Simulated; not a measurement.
MgSe:
```cif
data_Mg4Se4
_chemical_formula_sum 'Mg4 Se4'
_space_group_name_H-M_alt 'Fm-3m'
_space_group_IT_number 225
_space_group_name_Hall '-F 4 2 3'
_cell_length_a 5.47212
_cell_length_b 5.47212
_cell_length_c 5.47212
_cell_angle_alpha 90.000
_cell_angle_beta 90.000
_cell_angle_gamma 90.000
loop_
_atom_site_label
_atom_site_type_symbol
_atom_site_symmetry_multiplicity
_atom_site_Wyckoff_symbol
_atom_site_fract_x
_atom_site_fract_y
_atom_site_fract_z
_atom_site_occupancy
Mg1 Mg 4 b 0.50000 0.50000 0.50000 1
Se1 Se 4 a 0.00000 0.00000 0.00000 1
```
(The calculation used a cell of 2 atoms; values per cell refer to that cell.)

Relaxed with r²SCAN. Independent-particle spectrum: no excitons, no local fields, no scissors shift; 0.1 eV broadening; ε₁ of the summed bands alone.

Q: Tabulate the dielectric function from the unnamed program at the r²SCAN level (PAW).

A: 

```
E (eV)  ε₁ xx  ε₂ xx
------  -----  -----
0.0      5.93   0.00
0.5      5.96   0.00
1.0      6.05   0.00
1.5      6.22   0.00
2.0      6.49   0.00
2.5      6.89   0.00
3.0      7.50   0.00
3.5      8.68   0.22
4.0      9.88   0.72
4.5     12.21   2.75
5.0     14.51   5.90
5.5     10.80  13.25
6.0      3.38  19.55
6.5     -0.87   9.19
7.0      2.16   8.66
7.5     -1.02  10.76
8.0     -3.48   8.57
8.5     -4.62   6.40
9.0     -3.70   4.16
9.5     -3.09   3.28
10.0    -2.65   2.62
10.5    -2.36   2.34
11.0    -2.29   1.90
11.5    -1.93   1.42
12.0    -1.62   1.27
```

Q: From ε at 4.0 eV (xx: 9.88 + 0.72i), find n, k, the normal reflectivity and the absorption coefficient.

A: n = 3.15, k = 0.114, R = 27 %, α = 2kE/ħc = 46000 cm⁻¹.

With all bands, ε∞ without local fields is 5.97. DFPT, with local fields, gives 5.76.

The r²SCAN relaxation kept the symmetry of its start; phonons on a q-mesh show no instability. The volume moved by -30 % from the start of the relaxation. Scalar-relativistic: spin–orbit coupling is off unless named, which matters more the heavier the elements.

Potentials: the later of the program's two PAW sets.
